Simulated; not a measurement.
Gd:
```cif
data_Gd2
_chemical_formula_sum 'Gd2'
_space_group_name_H-M_alt 'P 1'
_space_group_IT_number 1
_cell_length_a 3.54016
_cell_length_b 3.54016
_cell_length_c 5.65793
_cell_angle_alpha 90.000
_cell_angle_beta 90.000
_cell_angle_gamma 120.000
loop_
_space_group_symop_operation_xyz
  'x, y, z'
loop_
_atom_site_label
_atom_site_type_symbol
_atom_site_fract_x
_atom_site_fract_y
_atom_site_fract_z
_atom_site_occupancy
Gd1 Gd 0.33333 0.66667 0.50000 1
Gd2 Gd 0.66667 0.33333 0.00000 1
```
Starting moments (μB, in the order of the atoms Gd Gd): 7.5 -7.5.

Relaxed with PBE+D3(BJ).

**Question.** Which orbitals make up the states near the Fermi level at the PBE+D3(BJ) level (PAW)?

**Answer.** Within 0.5 eV of the Fermi level: Gd 5d 64 %, Gd 4f 28 %. Projections are on Löwdin-orthogonalised atomic valence shells; empty p or d shells of many metals are not among them.

**Question.** Tabulate the density of states.

**Answer.** States/eV per cell of 2 atoms, in 0.25 eV bins, energy from the Fermi level.

```
E (eV)  total  Gd 4f  Gd 5d  Gd 6s
------  -----  -----  -----  -----
-4.80    0.00   0.00   0.00   0.00
-4.55   33.93  33.78   0.04   0.08
-4.30   22.27  22.14   0.02   0.11
-4.05    0.18   0.00   0.01   0.16
-3.80    0.23   0.00   0.01   0.20
-3.55    0.29   0.00   0.02   0.24
-3.30    0.35   0.00   0.04   0.28
-3.05    0.39   0.00   0.06   0.30
-2.80    0.44   0.00   0.09   0.32
-2.55    0.56   0.00   0.15   0.38
-2.30    0.81   0.00   0.30   0.46
-2.05    1.85   0.01   1.15   0.62
-1.80    1.57   0.01   1.03   0.47
-1.55    1.91   0.02   1.36   0.45
-1.30    2.34   0.03   1.85   0.39
-1.05    2.77   0.06   2.35   0.28
-0.80    2.24   0.07   1.93   0.18
-0.55    2.09   0.09   1.78   0.16
-0.30    4.17   0.47   3.38   0.19
-0.05    2.36   0.38   1.79   0.09
0.20     4.47   1.36   2.70   0.21
0.45     5.13   3.25   1.57   0.16
0.70    34.97  32.52   2.02   0.12
0.95    17.27  14.50   2.47   0.14
1.20     2.52   0.88   1.49   0.07
1.45     3.80   0.72   2.74   0.17
1.70     3.57   0.43   2.79   0.15
1.95     4.12   0.33   3.30   0.21
2.20     3.54   0.18   2.91   0.21
2.45     4.03   0.14   3.41   0.22
2.70     2.58   0.07   2.22   0.09
2.95     2.50   0.07   2.25   0.05
3.20     1.18   0.03   1.06   0.03
3.45     1.20   0.02   1.12   0.02
3.70     1.37   0.02   1.28   0.02
3.95     1.38   0.02   1.29   0.02
4.20     1.38   0.02   1.29   0.03
4.45     1.44   0.02   1.33   0.04
4.70     1.54   0.01   1.41   0.06
```

Space group P6_3/mmc (hcp (Mg type)). The cell was relaxed with PBE+D3(BJ) under the symmetry of its start, as lowered by the spin order. Spin order of the final state: antiferromagnetic, chosen from 5 collinear starts compared on coarse meshes (ties went to the first, and starts can fall back to one state), not a proven ground state. Textbook magnetic order: ferromagnetic. Caveat: open 4f shells can settle in a state that is not the lowest. No Hubbard U is applied. The pairwise dispersion correction was not fitted to metals. Scalar-relativistic: spin–orbit coupling is off unless named, which matters more the heavier the elements.

Potentials: the earlier of the program's two PAW sets.
